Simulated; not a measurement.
Starting cell, MoP (WC type, space group P-6m2):

```
CELL_PARAMETERS angstrom
      6.38178     0.00000     0.00000
     -1.59545     2.76339     0.00000
      3.19089     0.00000     3.15703
ATOMIC_POSITIONS crystal
  Mo 0.00000 0.00000 0.00000
  Mo 0.50000 0.00000 0.00000
  P  0.08333 0.33333 0.50000
  P  0.58333 0.33333 0.50000
```

A phonon eigenvector at L = (0.5, 0.0, 0.5) is frozen into this cell: atom i moves by Q times the vector below, so Q is the largest atomic displacement, in Å. The cell is held. (q is in reciprocal vectors of the primitive cell; the cell shown is doubled to hold the pattern.)

| atom | x | y | z |
|---|---|---|---|
| Mo1 | -0.866 | -0.500 | 0.000 |
| Mo2 | 0.866 | 0.500 | 0.000 |
| P3 | 0.000 | 0.000 | -0.746 |
| P4 | 0.000 | 0.000 | 0.746 |

Calculation: LDA (plane waves to 420 eV, PAW, scalar-relativistic). k mesh 17×17×17 (Γ-centred), Fermi-Dirac smearing 0.05 eV. E stands for the smeared free energy. With partly filled bands, energies and forces of such displacements shift with the k mesh and the smearing. MoP is run without spin polarisation. MoP was relaxed with its symmetry unable to fall. The zero of ΔE is the undisplaced structure.

What ΔE (meV/cell) and −dE/dQ from forces (eV/Å) does the calculation give at Q (Å) = -0.150, -0.120, -0.060, -0.030, 0.060?


```tsv
Q (Å)	ΔE (meV/cell)	−dE/dQ from forces (eV/Å)
-0.150	314	4.239
-0.120	200	3.375
-0.060	49	1.646
-0.030	12	0.824
0.060	49	-1.646
```

(A displaced cell: forces are minus the slopes of the energy, force constants its curvatures, and phonons follow from these.)
